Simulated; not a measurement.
Starting cell, Al2Cu (Al2Cu type, space group I4/mcm):

```
CELL_PARAMETERS angstrom
     -3.02971     3.02971     2.43697
      3.02971    -3.02971     2.43697
      3.02971     3.02971    -2.43697
ATOMIC_POSITIONS crystal
  Al 0.65828 0.15828 0.81655
  Al 0.84172 0.65828 0.50000
  Al 0.15828 0.34172 0.50000
  Al 0.34172 0.84172 0.18345
  Cu 0.25000 0.25000 0.00000
  Cu 0.75000 0.75000 0.00000
```

In this cell atom 1 (Al, nearest neighbour Cu at 2.587 Å; its periodic images, 4.9 Å or more away, move with it) is moved by s along Cartesian x, unit vector (1.000, 0.000, 0.000); all other atoms and the cell stay fixed.

Computed with PBE (plane waves to 420 eV, PAW, scalar-relativistic). k mesh 10×10×10 (Γ-centred), Fermi-Dirac smearing 0.05 eV. The energy includes the smearing's −TS. With partly filled bands, energies and forces of such displacements shift with the k mesh and the smearing. F⊥ is the part of the force across the line. Al2Cu is run without spin polarisation. Al2Cu was relaxed with its symmetry unable to fall. The PAW data are the program's earlier set. The zero of ΔE is the undisplaced structure.

Problem. What ΔE (meV/cell) and |F⊥| (eV/Å) does the calculation give at s (Å) = -0.624, -0.312, 0.156, 0.312, 0.624, 0.780?

Solution. 
```tsv
s (Å)	ΔE (meV/cell)	|F⊥| (eV/Å)
-0.624	957	0.881
-0.312	244	0.113
0.156	65	0.214
0.312	283	0.622
0.624	1336	2.308
0.780	2292	3.718
```

(For displaced atoms, the force is minus the slope of the energy, and its curvature is a force constant, which sets phonon frequencies.)
